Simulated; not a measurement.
Relaxed SiSe$_{2}$ (SiS2 type, space group Ibam):

```yaml
crystal:
  lattice:
    - [-3.15068, 4.65079, 2.92779]
    - [3.15068, -4.65079, 2.92779]
    - [3.15068, 4.65079, -2.92779]
  atoms:
    - { symbol: Se, position: [0.87171, 0.79484, 0.66655] }
    - { symbol: Se, position: [0.37171, 0.70516, 0.07686] }
    - { symbol: Se, position: [0.62829, 0.29484, 0.92314] }
    - { symbol: Se, position: [0.12829, 0.20516, 0.33345] }
    - { symbol: Si, position: [0.75000, 0.75000, 0.00000] }
    - { symbol: Si, position: [0.25000, 0.25000, 0.00000] }
```

Scan: atom 6 (Si, nearest neighbour Se at 2.289 Å; its periodic images, 5.86 Å or more away, move with it) is displaced along Cartesian [110], direction (0.707, 0.707, 0.000) in Cartesian axes, by s. The other atoms stay.

Computed with PBEsol (plane waves to 420 eV, PAW, scalar-relativistic). k mesh 6×6×6 (Γ-centred), Fermi-Dirac smearing 0.05 eV. Energies are smeared free energies. SiSe2 was relaxed with its symmetry unable to fall. The zero of ΔE is the undisplaced structure.

```json
[
 {"s (Å)": "-0.460", "ΔE (meV/cell)": "1448"},
 {"s (Å)": "-0.368", "ΔE (meV/cell)": "911"},
 {"s (Å)": "-0.276", "ΔE (meV/cell)": "505"},
 {"s (Å)": "-0.184", "ΔE (meV/cell)": "withheld"},
 {"s (Å)": "-0.092", "ΔE (meV/cell)": "55"},
 {"s (Å)": "0.000", "ΔE (meV/cell)": "0"},
 {"s (Å)": "0.092", "ΔE (meV/cell)": "55"},
 {"s (Å)": "0.184", "ΔE (meV/cell)": "withheld"},
 {"s (Å)": "0.276", "ΔE (meV/cell)": "505"},
 {"s (Å)": "0.368", "ΔE (meV/cell)": "911"},
 {"s (Å)": "0.460", "ΔE (meV/cell)": "1448"}
]
```

Question: Fit an even polynomial form (powers 2, 4) to the given rows and predict ΔE at s = 0.184.

Answer: Least squares on the 9 given rows: ΔE = (6514)·s² + (1557)·s⁴, in meV/cell with s in Å; root-mean-square residual 0.2 meV/cell. At 0.184 the fit gives 222 meV/cell; the calculation gives 222 meV/cell, the same to the digits shown. The quadratic term alone would give 221 meV/cell.

(A displaced cell: forces are minus the slopes of the energy, force constants its curvatures, and phonons follow from these.)
